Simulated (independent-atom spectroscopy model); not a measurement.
Microprobe k-ratios of GaHCl₂

Material: GaHCl₂, density 2.574 g/cm³ (from a cell in the Crystallography Open Database). Simulated microprobe data: single-scattering Monte Carlo (8000 tracks, Dirac elastic cross sections, Joy-Luo stopping), k-ratios against notional pure-element standards, absorption on the way out, no fluorescence or Coster-Kronig feeding. H to Be give no line.

Beam 5 keV at normal incidence, take-off angle 40°.

```csv
line,mass share (%),k-ratio,k / mass fraction,escaping fraction,mean depth (nm)
Ga Lα,49.2,0.435,0.88,0.93,100
Cl Kα,50.1,0.530,1.06,0.98,72
```

Run: 0.18 s of CPU time on 1 thread of Intel(R) Xeon(R) Processor @ 2.60GHz (shared host), peak memory 0.87 GiB. The time includes the standards where they had not yet been cached.
